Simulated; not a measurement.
**Property card for AlTi₄S₈**

AlTi4S8:
```yaml
crystal:
  lattice:
    - [6.70029, 0.00000, 0.00000]
    - [-3.35014, 5.80262, 0.00000]
    - [0.00000, 0.00000, 5.70810]
  atoms:
    - { symbol: S, position: [0.33687, 0.16844, 0.73819] }
    - { symbol: S, position: [0.33333, 0.66667, 0.75216] }
    - { symbol: S, position: [0.83156, 0.16844, 0.73819] }
    - { symbol: S, position: [0.83156, 0.66313, 0.73819] }
    - { symbol: Ti, position: [0.00000, 0.00000, 0.00000] }
    - { symbol: Ti, position: [0.00000, 0.50000, 0.00000] }
    - { symbol: Ti, position: [0.50000, 0.00000, 0.00000] }
    - { symbol: Ti, position: [0.50000, 0.50000, 0.00000] }
    - { symbol: S, position: [0.16844, 0.33687, 0.26181] }
    - { symbol: S, position: [0.16844, 0.83156, 0.26181] }
    - { symbol: S, position: [0.66667, 0.33333, 0.24784] }
    - { symbol: S, position: [0.66313, 0.83156, 0.26181] }
    - { symbol: Al, position: [0.00000, 0.00000, 0.50000] }
```

Space group P-3m1 (No. 164); conventional cell a = b = 6.700 Å, c = 5.708 Å, α = β = 90.00°, γ = 120.00°.

Method: PBE+D3(BJ) in a plane-wave PAW code. Structure relaxed to zero pressure with the same functional. Other levels are named where they apply.

**Cell and energy**

```
Property                                                      Result
-----------------------------------------------------  -------------
Volume per atom                                             17.07 Å³
Density                                                   3.55 g/cm³
Formation energy from the elements (no fitted shifts)  -1.37 eV/atom
```

**Electronic structure**

```
Item                                                                         Value
------------------------------------  --------------------------------------------
Electronic character                                             metallic (no gap)
Density of states at the Fermi level  0.52 states/eV per atom (mean over ±0.08 eV)
```

**Mechanics**

```
Item                                                                                                        Result
--------------------------------------------  --------------------------------------------------------------------
Bulk modulus (Birch–Murnaghan fit)                                                                        73.5 GPa
Pressure derivative B′                                                                                         4.8
Elastic constants (relaxed ions, GPa)         C11 = 169, C12 = 37.4, C13 = 34.8, C14 = -8.3, C33 = 123, C44 = 53.2
Mechanical stability                                                        stable (all eigenvalues of C positive)
Hill bulk and shear moduli                                                                       74.3 and 57.3 GPa
Young's modulus                                                                                            137 GPa
Poisson's ratio                                                                                               0.19
Debye temperature from the elastic constants                                                                 512 K
```

**Phonons**

```
Item                                            Value
-----------------------------  ----------------------
Highest zone-centre frequency                420 cm⁻¹
Zone-centre stability          no imaginary mode at Γ
```

**Charges**

```
Property                                                 Value
-------------  -----------------------------------------------
Bader charges  S -1.16 to -0.92, Ti +1.57 to +1.65, Al +2.30 e
```

The cell is a constructed one: a structure type filled with these elements; neither database checked (COD, Materials Project) lists it. Its standing as an ambient phase is unchecked. Symmetry was held in the PBE+D3(BJ) relaxation. No spin polarisation was allowed. With an odd number of electrons in the cell and no spin polarisation, the count alone makes it a metal. As this level gives no gap, shear constants depend on the k-mesh and smearing (Fermi–Dirac, 0.1 eV here). As this level gives no gap, phonon frequencies hold no LO–TO term and depend on the k-mesh and smearing (Fermi–Dirac, 0.1 eV here). The references are the lowest solids computed at this level, not always the standard phases.

Potentials: the later of the program's two PAW sets.
